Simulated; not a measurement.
NaYS2:
```
NaYS2
1.0
    1.96790     1.13617     6.58525
   -1.96790     1.13617     6.58525
    0.00000    -2.27233     6.58525
Na Y S
1 1 2
Cartesian
  0.00000   0.00000   0.00000
  0.00000   0.00000   9.87787
  0.00000   0.00000   4.79253
  0.00000   0.00000  14.96322
```

Relaxed with PBEsol. Special points in fractions of this cell's reciprocal vectors: Γ (0.000, 0.000, 0.000); T (0.500, 0.500, 0.500); H2 (0.813, 0.187, 0.500); H0 (0.500, -0.187, 0.187); L (0.500, 0.000, 0.000); S0 (0.343, -0.343, 0.000); S2 (0.657, 0.000, 0.343); F (0.500, 0.000, 0.500).

Question: List the band energies nearest the valence-band maximum at these points for the unnamed program at the PBEsol level (PAW).

Answer: In eV from the valence-band maximum; about four levels below and three above (degenerate sets whole), none deeper than 8.9 eV; points with the same levels are listed once.

| k | below | above |
|---|---|---|
| Γ | -1.66 -1.66 -0.16 0.00 0.00 | 3.44 3.44 3.89 |
| T | -1.60 -1.60 -1.60 -0.11 -0.11 | 3.48 3.48 3.69 |
| H2 | -2.19 -1.69 -1.29 -0.98 | 3.70 4.16 4.76 |
| L | -1.93 -1.59 -1.15 -0.70 | 2.66 5.27 5.34 |
| S0 | -2.33 -1.64 -1.33 -1.02 | 3.73 4.44 4.50 |
| F | -1.49 -1.32 -0.89 -0.83 | 2.14 5.15 5.24 |

Space group R-3m. The workflow started from a Materials Project entry (that database holds measured and hypothetical structures alike); the Crystallography Open Database files this formula in space group No. 166, but the cells were not matched. Its standing as an ambient phase is unchecked. The PBEsol relaxation kept the symmetry of its start; whether a distortion lowers the energy is not shown. No spin polarisation was allowed. Scalar-relativistic: spin–orbit coupling is off unless named, which matters more the heavier the elements.

Potentials: the later of the program's two PAW sets.
